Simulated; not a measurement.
A starting guess for SnO:

```xyz
4
Lattice="3.6178 0.0000 0.0000 -1.8089 3.1331 0.0000 0.0000 0.0000 5.9252" Properties=species:S:1:pos:R:3 pbc="T T T"
Sn     1.8089     1.0444     0.0000
Sn     0.0000     2.0888     2.9626
O      1.8089     1.0444     3.7044
O      0.0000     2.0888     0.7418
```

What pressure and largest force component does the unnamed program at the PBEsol level (PAW) find here?

15.7 GPa and 0.15 eV/Å.

Cell and atoms are relaxed under the start's symmetry. What changes?

The volume grows by 18.4 % and the energy changes by -247 meV/atom; space group P6_3mc. Structure at the end of this first relaxation, on an 8×8×4 k-mesh:
```xyz
4
Lattice="3.2905 0.0000 0.0000 -1.6452 2.8496 0.0000 0.0000 0.0000 8.4829" Properties=species:S:1:pos:R:3 pbc="T T T"
Sn     1.6452     0.9499    -0.0038
Sn     0.0000     1.8998     4.2376
O      1.6452     0.9499     5.3073
O      0.0000     1.8998     1.0659
```

A made-up cell: these elements were put on the sites of a structure type; neither database checked (COD, Materials Project) lists it. It is not the phase usual at ambient conditions (space group No. 129). The PBEsol relaxation kept the symmetry of its start; whether a distortion lowers the energy is not shown. Scalar-relativistic: spin–orbit coupling is off unless named, which matters more the heavier the elements.

Potentials: the later of the program's two PAW sets.
